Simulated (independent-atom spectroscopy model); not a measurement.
# Electron backscattering and penetration of NiPt₃

Material: NiPt₃, density 18.665 g/cm³ (from a DFT-relaxed cell). Monte Carlo simulation with 6000 electron tracks, free-atom Dirac elastic cross sections and the Joy-Luo stopping power; no straggling, secondaries or channelling.

Input settings:

```yaml
task: "sem"
elements: ["Ni", "Pt"]
counts: [1, 3]
density: 18.665   # g/cm^3
beam_energy: [10, 15, 30]   # keV
tilt: 30   # deg
```

Beam tilt 30° from the normal.

| beam (keV) | backscatter coefficient | mean exit energy / beam energy | depth holding 99 % of tracks (nm) | median deposition depth (nm) | radius holding 90 % of exits (nm) |
| --- | --- | --- | --- | --- | --- |
| 10 | 0.48 | 0.77 | 180 | 50 | 94 |
| 15 | 0.51 | 0.78 | 330 | 92 | 180 |
| 30 | 0.51 | 0.79 | 970 | 280 | 540 |

Run: 0.92 s of CPU time on 1 thread of Intel(R) Xeon(R) Processor @ 2.60GHz (shared host), peak memory 0.87 GiB.
